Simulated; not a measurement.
AlBRu in space group Cmcm (No. 63; Al on 4c, B on 4c, Ru on 4c), the unnamed program at the r²SCAN level (PAW), all energies at zero smearing, with the estimated change up to a 700 eV cutoff added, with one set of potentials and settings (totals compare only within such a set). Cell of 6 atoms (2 Al, 2 B, 2 Ru): -13176.880 eV.

| element | reference phase | E (eV/atom) |
|---|---|---|
| Al | Fm-3m, 1 atoms in the cell | -540.4106 |
| B | R-3m, 12 atoms in the cell | -156.5545 |
| Ru | P6_3/mmc, 2 atoms in the cell | -5890.7404 |

Formation energy per atom, worked out: (-13176.880 − 2×(-540.4106) − 2×(-156.5545) − 2×(-5890.7404))/6 = -0.245 eV/atom (-24 kJ per mol of atoms), at 0 K, without zero-point energy or fitted corrections.

The start of the workflow was typed in or built on a structure type; neither database checked (COD, Materials Project) lists it. Whether it is the stable phase at ambient conditions was not checked. Symmetry was held in the r²SCAN relaxation; whether a distortion lowers the energy is not shown. The run is not spin-polarised. The references are the lowest solids computed at this level, not always the standard phases.

Potentials: the earlier of the program's two PAW sets. The files were generated under PBE; for other functionals the program regenerates the frozen cores, and for LDA and PBEsol the local potential too.
